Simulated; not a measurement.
**HfBrN: vacancy hop by nudged elastic band**

Input:

```yaml
crystal:
  lattice:
    - [8.35708, 0.0, 0.0]
    - [0.0, 7.229134, 0.0]
    - [0.0, 0.0, 8.774274]
  atoms:
    - { symbol: Br, position: [0.12289666, 0.11997983, 0.33446723] }
    - { symbol: Br, position: [0.37872275, 0.38095118, 0.66256159] }
    - { symbol: "N", position: [0.37360555, 0.37467362, 0.03520419] }
    - { symbol: Hf, position: [0.1263371, 0.37599914, 0.09741201] }
    - { symbol: Hf, position: [0.37655581, 0.1278592, 0.90331303] }
    - { symbol: Br, position: [0.1263889, 0.61934065, 0.33766066] }
    - { symbol: Br, position: [0.37338266, 0.86953831, 0.6643356] }
    - { symbol: "N", position: [0.12446478, 0.62644147, 0.95923668] }
    - { symbol: "N", position: [0.37594594, 0.8736884, 0.03977168] }
    - { symbol: Hf, position: [0.12079306, 0.8775758, 0.10407291] }
    - { symbol: Hf, position: [0.36910001, 0.62370125, 0.90180129] }
    - { symbol: Br, position: [0.62864004, 0.12165004, 0.33789363] }
    - { symbol: Br, position: [0.87242595, 0.38020281, 0.66122753] }
    - { symbol: "N", position: [0.62590045, 0.12240302, 0.95598209] }
    - { symbol: "N", position: [0.87551121, 0.37141317, 0.0424495] }
    - { symbol: Hf, position: [0.62490845, 0.37353306, 0.09782779] }
    - { symbol: Hf, position: [0.87583671, 0.12370278, 0.90126934] }
    - { symbol: Br, position: [0.62590489, 0.62467918, 0.33953556] }
    - { symbol: Br, position: [0.8796969, 0.87583147, 0.66053659] }
    - { symbol: "N", position: [0.62739982, 0.623625, 0.96346905] }
    - { symbol: "N", position: [0.87368994, 0.87571982, 0.04095937] }
    - { symbol: Hf, position: [0.6271253, 0.87098492, 0.10304784] }
    - { symbol: Hf, position: [0.87018164, 0.63144167, 0.90045001] }
kpoints:
  mp_grid: { grid: [2, 2, 2] }
magnetization:
  spin_polarized: false
scf:
  occupations: { method: gaussian, width: 0.1 }
hamiltonian:
  pseudopotentials: { kind: paw }
  xc: pbe
basis:
  ecutwfc: 420
neb:
  images: 3
  relax_end_points: true
  climbing: true
  f_tol: 0.05
  max_iterations: 40
  order_check: false
  final_atoms:
    - { symbol: Br, position: [0.12289666, 0.11997983, 0.33446723] }
    - { symbol: Br, position: [0.37872275, 0.38095118, 0.66256159] }
    - { symbol: "N", position: [0.12459433, 0.1229858, -0.04051927] }
    - { symbol: Hf, position: [0.1263371, 0.37599914, 0.09741201] }
    - { symbol: Hf, position: [0.37655581, 0.1278592, 0.90331303] }
    - { symbol: Br, position: [0.1263889, 0.61934065, 0.33766066] }
    - { symbol: Br, position: [0.37338266, 0.86953831, 0.6643356] }
    - { symbol: "N", position: [0.12446478, 0.62644147, 0.95923668] }
    - { symbol: "N", position: [0.37594594, 0.8736884, 0.03977168] }
    - { symbol: Hf, position: [0.12079306, 0.8775758, 0.10407291] }
    - { symbol: Hf, position: [0.36910001, 0.62370125, 0.90180129] }
    - { symbol: Br, position: [0.62864004, 0.12165004, 0.33789363] }
    - { symbol: Br, position: [0.87242595, 0.38020281, 0.66122753] }
    - { symbol: "N", position: [0.62590045, 0.12240302, 0.95598209] }
    - { symbol: "N", position: [0.87551121, 0.37141317, 0.0424495] }
    - { symbol: Hf, position: [0.62490845, 0.37353306, 0.09782779] }
    - { symbol: Hf, position: [0.87583671, 0.12370278, 0.90126934] }
    - { symbol: Br, position: [0.62590489, 0.62467918, 0.33953556] }
    - { symbol: Br, position: [0.8796969, 0.87583147, 0.66053659] }
    - { symbol: "N", position: [0.62739982, 0.623625, 0.96346905] }
    - { symbol: "N", position: [0.87368994, 0.87571982, 0.04095937] }
    - { symbol: Hf, position: [0.6271253, 0.87098492, 0.10304784] }
    - { symbol: Hf, position: [0.87018164, 0.63144167, 0.90045001] }
```

Run with:

```bash
dft run input.yaml --threads 4 --pin off --max-ram 8192MiB --backend cpu --events-out ev --progress --plain --runs-dir out
```

Origin of the cell: a database entry, scaled a little.

The cell is 2×2×1 cells of HfBrN with one N taken out; atom 3 (N) hops into the empty site, 2.84 Å away before the end points are relaxed. All atoms were shaken by about 0.02 Å first.

Output (shortened):

```
Warning: neb: disabling space-group detection — the band's intermediate images generally break the endpoint symmetry, so no spatial operation reduces the k-mesh or symmetrises the density, ex […]
Pseudopotentials: kind: paw
Pseudopotential: Br, paw, valence charge 7, recommended cutoff 420 eV (normal), Br.paw
Pseudopotential: N, paw, valence charge 5, recommended cutoff 420 eV (normal), N.paw
Pseudopotential: Hf, paw, valence charge 26, recommended cutoff 420 eV (normal), Hf.paw
Functional definition: PBE
  exchange = pbe_x(kappa = kappa, mu = beta*pi^2/3)
  correlation = pbe_c(beta = beta)
parallel-image band execution: 3 concurrent image workers
NEB image 0
Crystal: 23 atoms, lattice volume = 530.093 Å³
Basis set: ecut = 420 eV, 10383 PW (Γ), exchange–correlation on 120×100×120 points (8 copies of the dense FFT grid, shifted against one another)
[… 9 lines left out …]
Initial density: superposition of atomic densities (neutral atoms: chi_scale 0, normalization atom), corrected by the library's trained network
Functional: x = pbe(κ = 0.804, μ = 0.219515), c = pbe(β = 0.066725)
SCF iter   1: F=—  HF=-150759.443852 eV  Δρ=3.71e-3  dr2=1.66e-1  defer=1
SCF iter   2: F=—  HF=-150759.427428 eV  Δρ=2.70e-3  dr2=7.01e-2  defer=178
SCF iter   3: F=—  HF=-150759.423234 eV  Δρ=2.21e-3  dr2=4.49e-2  defer=178
[… 5 lines left out …]
SCF iter   9: F=—  HF=-150759.413558 eV  Δρ=8.65e-6  dr2=5.28e-7  defer=160
SCF iter  10: F=—  HF=-150759.413558 eV  Δρ=4.75e-6  dr2=1.75e-7  defer=160
SCF iter  11: F=-150759.413558 eV  HF=-150759.413558 eV  Δρ=2.28e-6  dr2=3.09e-8
NEB iter   1: max|band force component| = 9.012e0 eV/Å  barrier→ = 6.2070 eV  barrier← = 6.2070 eV  Δτ_max = 0.1968 Å  (59 SCF iters)
NEB iter   2: max|band force component| = 1.734e0 eV/Å  barrier→ = 3.2357 eV  barrier← = 3.2357 eV  Δτ_max = 0.1071 Å  (33 SCF iters)
NEB iter   3: max|band force component| = 9.071e-1 eV/Å  barrier→ = 2.7842 eV  barrier← = 2.7842 eV  Δτ_max = 0.0981 Å  (30 SCF iters)
NEB iter   4: max|band force component| = 3.333e-1 eV/Å  barrier→ = 2.6257 eV  barrier← = 2.6257 eV  CI = image 2  Δτ_max = 0.0315 Å  (30 SCF iters)
NEB iter   5: max|band force component| = 2.078e-1 eV/Å  barrier→ = 2.5963 eV  barrier← = 2.5963 eV  CI = image 2  Δτ_max = 0.0378 Å  (26 SCF iters)
NEB iter   6: max|band force component| = 5.372e-2 eV/Å  barrier→ = 2.5866 eV  barrier← = 2.5866 eV  CI = image 2  Δτ_max = 0.0081 Å  (27 SCF iters)
NEB iter   7: max|band force component| = 3.269e-2 eV/Å  barrier→ = 2.5857 eV  barrier← = 2.5857 eV  CI = image 2  Δτ_max = 0.0000 Å  (21 SCF iters)
--- NEB band (5 images, 7 band iterations, 226 SCF iterations, 91 more in tests of the images' electronic states and relaxations of end points) ---
  forward barrier  = 2.585694 eV
  backward barrier = 2.585702 eV
  lagrangian_above_aufbau_ev (what the smearing adds, to first order; not taken off the barriers): saddle image -0.001363 eV, end points -0.008149 and -0.008225 eV
  climbing image's point = of an order that was not read
  energies are F+E_penalty+E_count in eV, relative to image 0
  image     s (Å)  Δ vs image 0  max|band force component| (eV/Å)
      0    0.0000      0.000000                                 —
      1    0.8297      1.029776                          3.244e-2
  *   2    1.6594      2.585694                          2.316e-2
      3    2.4886      1.031284                          3.269e-2
      4    3.3178     -0.000008                                 —
```

The converged band:

```tsv
image	path over all atoms (Å)	ΔF (eV)	N x	y	z (Å)
0	0.00	0.000	3.10	2.65	0.32
1	0.83	1.030	2.69	2.34	0.11
2	1.66	2.586	2.09	1.80	0.00
3	2.49	1.031	1.49	1.26	-0.11
4	3.32	0.000	1.08	0.96	-0.31
```

Highest image (2), forces in eV/Å:

```xyz
23
Lattice="8.357 0.000 0.000 0.000 7.229 0.000 0.000 0.000 8.774" Properties=species:S:1:pos:R:3:forces:R:3 pbc="T T T" image=2
Br    0.889    0.890    3.053    0.002   -0.005   -0.002
Br    3.290    2.718    5.727   -0.002    0.005    0.002
N     2.090    1.804    0.003    0.000    0.000    0.000
Hf    0.853    2.794    1.132    0.014    0.015   -0.013
Hf    3.327    0.813    7.648   -0.014   -0.016    0.012
Br    1.161    4.680    3.042   -0.002   -0.007   -0.004
Br    3.018    6.156    5.737    0.002    0.007    0.004
N     1.062    4.531    8.633    0.019   -0.021    0.004
N     3.118    6.306    0.146   -0.019    0.021   -0.004
Hf    1.120    6.395    0.877    0.009    0.017    0.008
Hf    3.059    4.442    7.903   -0.009   -0.017   -0.008
Br    5.010    0.881    2.839    0.003    0.003    0.001
Br    7.527    2.727    5.940   -0.003   -0.003   -0.001
N     5.257    0.920    8.367    0.012   -0.001    0.000
N     7.279    2.688    0.412   -0.012    0.001    0.000
Hf    5.253    2.713    0.797    0.015   -0.023   -0.013
Hf    7.283    0.895    7.982   -0.015    0.023    0.013
Br    5.207    4.513    2.865   -0.002    0.003   -0.009
Br    7.329    6.324    5.914    0.002   -0.003    0.009
N     5.193    4.470    8.407    0.014    0.013    0.003
N     7.343    6.367    0.372   -0.014   -0.013   -0.003
Hf    5.188    6.284    0.765    0.010   -0.006    0.019
Hf    7.349    4.553    8.015   -0.010    0.006   -0.019
```

Barrier of this path: 2.59 eV forwards, 2.59 eV backwards, after 7 band iterations.

Caveats: no moments, though an odd count or open d shells may carry them; no spin-orbit coupling, though heavy elements are present; the k mesh is coarse if the cell is a metal; a small cell with a neutral vacancy and no spin, whose shape can make like sites unlike; the cell is held at a rescaled volume, and strain moves barriers; the hop was drawn among near neighbours and need not be the easiest path; few images and a loose tolerance, and neither the top nor the ends were tested for their order.

The run took 18 min on 4 threads of Arm Neoverse N1 (shared host), peak memory 3.5 GiB, from the program's own first density.
